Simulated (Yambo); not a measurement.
# Bethe-Salpeter results for BN

```
BN
1.0
    2.50223     0.00000     0.00000
   -1.25112     2.16699     0.00000
    0.00000     0.00000     6.76565
B N
2 2
Cartesian
  0.00000   0.00000   0.00000
  0.00000   1.44466   3.38282
  0.00000   1.44466   0.00000
  1.25112   0.72233   3.38282
```

The geometry is that of Materials Project entry mp-604884, symmetrised and not relaxed again.

BSE in Yambo on PBEsol (pw.x of Quantum ESPRESSO, ONCV potentials, scalar-relativistic) bands: 12×12×4 mesh, 5 valence and 2 conduction bands, static screening with 21 bands and a 4 Ry block, scissor 1.68 eV, Tamm-Dancoff; field along x.

```
state  energy (eV)  states within 2 meV  relative strength   class    main transitions
-----  -----------  -------------------  -----------------  ------  ------------------
1             5.39                    2               0.23  strong  several band pairs
2             5.45                    2               1.00  strong    VB → CB+1 (70 %)
3             5.71                    2             < 0.01    weak      VB → CB (98 %)
4             5.75                    2             < 0.01    dark      VB → CB (99 %)
5             5.91                    2             < 0.01    weak      VB → CB (63 %)
6             5.93                    2             < 0.01    weak      VB → CB (98 %)
7             5.97                    2             < 0.01    dark     VB → CB (100 %)
8             5.97                    1             < 0.01    dark      VB → CB (81 %)
9             5.97                    3               0.01    weak  several band pairs
10            5.98                    1             < 0.01    dark  VB−1 → CB+1 (96 %)
```

These are vertical excitations (zero momentum); the indirect quasiparticle gap, about 5.97 eV, is smaller than the direct one (6.15 eV on the GW mesh). The direct quasiparticle gap on this mesh is 6.15 eV; counted from there, state 1 is bound by 0.77 eV. On a 6×6×2 mesh the same difference is 0.95 eV, so it isn't converged.

Spin singlets only. Strengths are relative to the strongest of the lowest states of this run; strong means a line over 3 % of the spectrum's maximum, dark under 0.03 %. Absolute energies carry the error of the G0W0 scissor, whose convergence isn't established; the long-wavelength screening was taken along (1,1,1) although the crystal is anisotropic.

This is not the ordinary phase of the substance; no match was found in the copy of COD used, and its stability was not checked.

The distance between layers or molecules is the database entry's, not relaxed here. Functionals without dispersion can leave it too large, which widens gaps and weakens the response across layers: the numbers belong to this cell.
